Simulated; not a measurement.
hypothetical In₂Pt (cubic Laves, MgCu2 type)

```
CELL_PARAMETERS angstrom
      0.00000     3.97319     3.97319
      3.97319     0.00000     3.97319
      3.97319     3.97319     0.00000
ATOMIC_POSITIONS crystal
  In 0.62500 0.62500 0.62500
  In 0.12500 0.62500 0.62500
  In 0.62500 0.12500 0.62500
  In 0.62500 0.62500 0.12500
  Pt 0.25000 0.25000 0.25000
  Pt 0.00000 0.00000 0.00000
```

The slice is a {100} plane (indices of the conventional cell) through the point (0.625, 0.625, 0.125) (fractional), spanned by u = [100] and v = [0 1 -1] in vectors of this cell: u (5.62 Å) and v (5.62 Å, at 90° to u). It covers one period; positions are fractions (u, v).

Computed with PBEsol (plane waves to 420 eV, PAW, scalar-relativistic). k mesh 10×10×10. Inside the PAW spheres the values are not all-electron values, and peaks at nuclei hang on which shells count as valence. In2Pt is run without spin polarisation. In2Pt was placed on the given prototype; in this space group it isn't among the measured cells at hand, so it is a hypothetical phase, unless it forms under other conditions. In2Pt was relaxed with its symmetry unable to fall. Spin-orbit coupling is left out, though Pt is heavy.

Three fields on this plane, each scaled to ten steps between its own extremes (0 low, 9 high; the total valence density on a logarithmic scale, the potential cut 8 eV below its top; x marks points blanked near nuclei; v = 0 in the bottom row):

Map A
```
|xxxxx168999999999861xxxx|
|xxxx02689887778898620xxx|
|xxxx04788764446788740xxx|
|xx003678763101367876300x|
|001357887410001478875310|
|113567886400x00468876531|
|001357887410001478875310|
|xx003678763101367876300x|
|xxxx04788764446788740xxx|
|xxxx02689887778898620xxx|
|xxxxx168999999999861xxxx|
|xxxxx058999999999850xxxx|
|xxxxx168999999999861xxxx|
|xxxx02689887778898620xxx|
|xxxx04788764446788740xxx|
|xx003678763101367876300x|
|001357887410001478875310|
|113567886400x00468876531|
|001357887410001478875310|
|xx003678763101367876300x|
|xxxx04788764446788740xxx|
|xxxx02689887778898620xxx|
|xxxxx168999999999861xxxx|
|xxxxx058999999999850xxxx|
```

Map B
```
|xxxxx410001111100014xxxx|
|xxxx73101123332110137xxx|
|xxxx52112345554321125xxx|
|xx753211346787643112357x|
|654321123579997532112345|
|544321124689x98642112344|
|654321123579997532112345|
|xx753211346787643112357x|
|xxxx52112345554321125xxx|
|xxxx73101123332110137xxx|
|xxxxx410001111100014xxxx|
|xxxxx410000111000014xxxx|
|xxxxx410001111100014xxxx|
|xxxx73101123332110137xxx|
|xxxx52112345554321125xxx|
|xx753211346787643112357x|
|654321123579997532112345|
|544321124689x98642112344|
|654321123579997532112345|
|xx753211346787643112357x|
|xxxx52112345554321125xxx|
|xxxx73101123332110137xxx|
|xxxxx410001111100014xxxx|
|xxxxx410000111000014xxxx|
```

Map C
```
|xxxxx121000111000121xxxx|
|xxxx32211222222211223xxx|
|xxxx23223344444332232xxx|
|xx333323456676654323333x|
|445553335679997653335554|
|788753345689x98654335788|
|445553335679997653335554|
|xx333323456676654323333x|
|xxxx23223344444332232xxx|
|xxxx32211222222211223xxx|
|xxxxx121000111000121xxxx|
|xxxxx221000000000122xxxx|
|xxxxx121000111000121xxxx|
|xxxx32211222222211223xxx|
|xxxx23223344444332232xxx|
|xx333323456676654323333x|
|445553335679997653335554|
|788753345689x98654335788|
|445553335679997653335554|
|xx333323456676654323333x|
|xxxx23223344444332232xxx|
|xxxx32211222222211223xxx|
|xxxxx121000111000121xxxx|
|xxxxx221000000000122xxxx|
```

Task: Assign the maps to these fields: electron localisation function (ELF); valence electron density; electrostatic potential energy of an electron, from the cell's mean.

Result: A is the electrostatic potential energy of an electron, from the cell's mean; B is the valence electron density; C is the electron localisation function (ELF).
